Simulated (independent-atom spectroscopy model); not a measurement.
Simulated ion backscattering from a thin film (Rutherford cross sections with L'Ecuyer screening, mean atomic weights, no energy loss or resonances); ideal resolution, and atoms about as light as the ion give no peak. Conditions: 2 MeV ⁴He ions, scattering angle 170°.

Q: Which composition gives this spectrum?

| energy (keV) | relative intensity |
| --- | --- |
| 1592 | 15.9 |
| 1791 | 59.4 |
| 1844 | 100.0 |

In this model the signal per atom, relative to the largest, is 0.159 for the peak at 1592, 0.594 for the peak at 1791, 1.00 for the peak at 1844.

A. NdGa₂Pt₃
B. NdGaPt
C. Nd₂Ga₂Pt
D. NdGa₃Pt

A: B. Assignments: 1592 Ga, 1791 Nd, 1844 Pt. Intensity over signal per atom gives Ga 15.9/0.159 ≈ 100, Nd 59.4/0.594 ≈ 100, Pt 100.0/1.00 ≈ 100, in the ratio 1 : 1 : 1.
